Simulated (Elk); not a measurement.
The cell is the one relaxed in the Materials Project (mp-11257), not relaxed further here; entries there can be hypothetical.

A run on SmAu: DFT, PBEsol, all-electron APW+lo, Dirac cores, scalar-relativistic bands (Elk 11.2.3 with local patches). The input:

```
tasks
  0
  110
  115
  15

xctype
  22

rgkmax
  8.0

gmaxvr
  16.0

lmaxapw
  10

lmaxo
  7

lmaxi
  3

nrmtscf
  2.0

nempty
  8

epspot
  1e-06

epsengy
  1e-05

maxscl
  120

hmaxvr
  6.0

lradstp
  4

swidth
  0.001

reducebf
  0.5

spinpol
  .true.

tforce
  .true.

sppath
  './'

avec
  6.89630521649 0.00000000000 0.00000000000
  0.00000000000 6.89630521649 0.00000000000
  0.00000000000 0.00000000000 6.89630521649

atoms
  2
  'Sm.in'
  1
  0.500000000000 0.500000000000 0.500000000000   0.000 0.000 -0.500
  'Au.in'
  1
  0.000000000000 0.000000000000 0.000000000000   0.000 0.000 0.000

ngridk
  8 8 8
```

Sphere radii set in the species files: Sm 2.76, Au 2.76 bohr.

Total energy and RMS change of the potential by loop (first and last loops):

| loop | E (Ha) | RMS ΔV (Ha) |
| --- | --- | --- |
| 1 | -29472.556053 | – |
| 2 | -29474.700186 | 2.41e+00 |
| 3 | -29473.272902 | 2.50e+00 |
| 4 | -29472.961165 | 2.43e+00 |
| 5 | -29477.256978 | 2.02e+00 |
| 113 | -29473.971625 | 3.49e-01 |
| 114 | -29473.319824 | 4.90e-01 |
| 115 | -29473.372852 | 4.80e-01 |
| 116 | -29473.340912 | 4.08e-01 |
| 117 | -29473.156485 | 6.71e-02 |
| 118 | -29473.796233 | 1.94e-02 |
| 119 | -29473.850227 | 4.07e-03 |
| 120 | -29473.795467 | – |

**Question.** Can this result be used?

**Answer.** No. The loop stopped after 120 iterations without meeting its targets.

The Elk run behind this (2 atoms in its input) lasted 16 min of wall time on one thread of Arm Neoverse N1. The command was `OMP_NUM_THREADS=1 elk`. The host was shared with other jobs, which can slow a run.
